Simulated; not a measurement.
Cu₃Au:
```xyz
4
Lattice="3.7344 0.0000 0.0000 0.0000 3.7344 0.0000 0.0000 0.0000 3.7344" Properties=species:S:1:pos:R:3 pbc="T T T"
Cu     0.0000     1.8672     1.8672
Cu     1.8672     0.0000     1.8672
Cu     1.8672     1.8672     0.0000
Au     0.0000     0.0000     0.0000
```

Relaxed with r²SCAN. Special points in fractions of this cell's reciprocal vectors: Γ (0.000, 0.000, 0.000); X (0.000, 0.500, 0.000); M (0.500, 0.500, 0.000); R (0.500, 0.500, 0.500).

Task: List the band energies nearest the Fermi level at these points for the unnamed program at the r²SCAN level (PAW).

Result: In eV from the Fermi level; about four levels below and three above (degenerate sets whole), none deeper than 8.9 eV; … stands for higher levels left out; points with the same levels are listed once.

| k | below | above |
|---|---|---|
| Γ | -1.65 -1.65 -1.65 -1.49 -1.49 -1.49 | 1.28 1.28 1.28 |
| X | -2.17 -2.07 -1.65 -1.49 | 6.02 6.02 6.87 6.87 |
| M | -2.29 -0.57 -0.57 -0.47 | 0.33 8.90 9.98 9.98 |
| R | -1.20 -1.11 -1.11 -1.11 | 2.55 … |

Space group Pm-3m (Cu3Au type). The cell was relaxed with r²SCAN under the symmetry of its start. No spin polarisation was allowed. Scalar-relativistic: spin–orbit coupling is off unless named, which matters more the heavier the elements.

Potentials: the later of the program's two PAW sets.
